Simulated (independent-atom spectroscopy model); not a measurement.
X-ray reflectivity of W / Sn / Al₂O₃

Model calculation of the specular X-ray reflectivity by Parratt recursion with Névot-Croce roughness and Henke factors; no beam divergence or background; θ is the grazing angle of incidence, not 2θ. Photon energy 8047.8 eV; layers from the top.

```
layer  density (g/cm³)  thickness (nm)  roughness of its top (nm)
    W             17.1            12.5                       0.57
   Sn             6.67            12.1                       0.64
Al₂O₃             3.95       substrate                       0.73
```

(θ (°), log₁₀ R): (0.090, -0.01), (0.130, -0.02), (0.170, -0.03), (0.210, -0.03), (0.250, -0.04), (0.290, -0.05), (0.330, -0.06), (0.370, -0.08), (0.410, -0.10), (0.450, -0.14), (0.490, -0.20), (0.530, -0.35), (0.570, -0.70), (0.610, -1.35), (0.650, -1.50), (0.690, -1.36), (0.730, -1.34), (0.770, -1.46), (0.810, -1.82), (0.850, -2.46), (0.890, -2.57), (0.930, -2.27), (0.970, -2.19), (1.010, -2.21), (1.050, -2.29), (1.090, -2.48), (1.130, -2.89), (1.170, -3.49), (1.210, -3.26), (1.250, -2.98), (1.290, -2.91), (1.330, -2.96), (1.370, -3.06), (1.410, -3.23), (1.450, -3.56), (1.490, -4.08), (1.530, -4.06), (1.570, -3.73), (1.610, -3.61), (1.650, -3.64)

The reflectivity stays below one half from 0.53° on. Away from its ends the grid shows 4 minima deeper than 0.02 in log₁₀ R, and log₁₀ R is -3.6 at 1.65°.
